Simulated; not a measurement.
Values for one crystal, relaxed and computed with plane-wave PAW PBE; other levels are named.

```yaml
volume_per_atom: 13.36 Å³
band_gap: 5.68 eV (indirect)
valence_band_maximum: at K
Formation energy from the elements (no fitted shifts): -2.76 eV/atom
smallest_direct_gap_on_the_standard_path: 5.98 eV
conduction_band_minimum: at Γ
```

Problem. Which of these materials gives this?
(A) SiRu, P2_13 (Si on 4a, Ru on 4a)
(B) MgSe, rock salt
(C) SiO2, P3_121 (Si on 3a, O on 6c)
(D) SiC, P6_222 (Si on 3d, C on 3c)

Solution. C, SiO2, P3_121 (Si on 3a, O on 6c)

The cell was relaxed with PBE under the symmetry of its start. The references are the lowest solids computed at this level, not always the standard phases (solids in place of the gases).

Potentials: the later of the program's two PAW sets.
